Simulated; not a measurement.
# YAl₃O₆ — O-17 NMR of the central transition

Cell: a Materials Project structure (computed, not necessarily an observed phase), atoms as given.

Space group C2/c (No. 15); a = 11.1973, b = 9.2837, c = 5.8875 Å, β = 119.94°.

| site | Wyckoff | site symmetry | x | y | z |
| --- | --- | --- | --- | --- | --- |
| Y | 4e | 2 | 0.5000 | 0.7611 | 0.7500 |
| Al3 | 8f | 1 | 0.7175 | 0.9256 | 0.2451 |
| Al4 | 4e | 2 | 0.5000 | 0.3268 | 0.7500 |
| O9 | 8f | 1 | 0.6686 | 0.0563 | 0.4040 |
| O10 | 8f | 1 | 0.3846 | 0.2284 | 0.8083 |
| O11 | 8f | 1 | 0.6028 | 0.3904 | 0.0805 |

One atom of each set is listed; the run and its k-mesh use a cell of 20 atoms with edges of 7.27, 7.27, 5.89 Å.

The numbers come from a DFT calculation (r2SCAN, plane waves and PAW, scalar-relativistic, 500 eV cutoff, Γ-centred 4×4×5 k-points, Fermi–Dirac smearing 0.02 eV).

O-17 has I = 5/2 and Q = -25.58 mb (Pyykkö 2018); at 16.4 T its Larmor frequency is ν₀ = 94.7 MHz. Only the quadrupole interaction is simulated: positions count from each site's isotropic chemical shift, and J coupling is left out, as are shift anisotropy and dipolar coupling, which fast spinning averages.

(1) What does the O-17 spectrum (fast magic-angle spinning) show for each site?

Answers

(1) 

| site | first shell | C_Q (MHz) | η | P_Q (MHz) | δ_QIS (ppm) | breadth (kHz) |
| --- | --- | --- | --- | --- | --- | --- |
| O9 | 2 Al at 1.78–1.81 Å, angle 130°; also 1 Y at 2.36 Å | 2.33 | 0.70 | 2.51 | -4.22 | 0.918 |
| O10 | 2 Al at 1.75–1.76 Å, 1 Y at 2.26 Å | -1.85 | 0.54 | 1.94 | -2.51 | 0.552 |
| O11 | 2 Al at 1.77–1.80 Å, angle 128°; also 1 Y at 2.33 Å | 2.01 | 0.78 | 2.20 | -3.23 | 0.697 |

δ_QIS = −(ν_Q²/30ν₀²)[I(I+1) − 3/4](1 + η²/3) × 10⁶ ppm with ν_Q = 3|C_Q|/[2I(2I−1)]; it falls as 1/B₀² in ppm, and the breadth as 1/B₀ in kHz.

At O9 V_zz stands upright on the plane of its two bonds (within 9°).

At this cell the principal stresses reach 5 GPa in size with r2SCAN, which can matter for small gradients. Without spin–orbit coupling (the program notes it for Y) the gradients can shift by some per cent, and by up to a factor of two, as the program warns.

Hardware: 1 thread of Intel Xeon 6975P-C (Granite Rapids) (x86_64; 32 cores open to the job, memory cap 2.5 GiB, no GPU), a shared host with a load of 0.4 a core. Wall time 42 s, CPU time 42 s, peak memory 1.3 GiB.
